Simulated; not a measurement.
Given:

K$_{2}$S (anti-fluorite, Fm-3m), a = 7.420 Å, b = 7.420 Å, c = 7.420 Å, α = 90.00°, β = 90.00°, γ = 90.00°; the cell used has 3 atoms.

This is the HSE06-relaxed structure.

All from the unnamed program at the HSE06 level (PAW), unless another level is named. Predict the Bader charges.

K +0.78, S -1.56 e.

The cell was relaxed with HSE06 under the symmetry of its start.

Potentials: the later of the program's two PAW sets.
